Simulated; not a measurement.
TiRh (L1₀ or tetragonal B2, P4/mmm) at seven volumes, PBEsol in a plane-wave PAW code, shape and atoms relaxed at each. One row is withheld.

```csv
V (Å³/atom),P (GPa)
13.133,24.29
13.566,?
13.999,6.82
14.432,-0.01
14.864,-5.81
15.297,-10.74
15.730,-14.92
```

Problem. Fit the shown pressures and predict the withheld one.

Solution. P = (3/2)B₀(x^(7/2) − x^(5/2))[1 + (3/4)(B′ − 4)(x − 1)] with x = (V₀/V)^(2/3). Least squares on the six rows gives V₀ = 14.431 Å³/atom, B₀ = 209 GPa, B′ = 4.40. At V = 13.566, x = 1.0421 and P = 14.80 GPa. The run itself gave 14.85 GPa.

The first step of the workflow began from a Materials Project structure, measured or hypothetical; the Crystallography Open Database files this formula in space group No. 123, but the cells were not matched. Whether it is the stable phase at ambient conditions was not checked. The PBEsol relaxation kept the symmetry of its start; of distortions, only those at the zone centre were tested. The run is not spin-polarised.

Potentials: the later of the program's two PAW sets.
